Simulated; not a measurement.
### Question
Name crystals whose computed values (the unnamed program at the PBE level (PAW)) fall in these windows: B₀ by P(V) fit (GPa) 110 to 140; gap (eV) 4.5 to 5.5.

### Answer


```tsv
crystal	B₀ by P(V) fit (GPa)	gap (eV)
YOF, P4/nmm (Y on 2c, O on 2b, F on 2a)	123	5.05
YOF, R-3m (Y on 6c, F on 6c, O on 6c)	121	4.98
```
Others may fit too.

Standing as an ambient phase not checked: YOF, P4/nmm (Y on 2c, O on 2b, F on 2a); YOF, R-3m (Y on 6c, F on 6c, O on 6c). All cells were relaxed under the symmetry of their starts (and spin orders); stability against distortions was not tested throughout. Rows with no word on spin ran without spin polarisation. Scalar-relativistic: spin–orbit coupling is off unless named, which matters more the heavier the elements.

Potentials: the later of the program's two PAW sets.
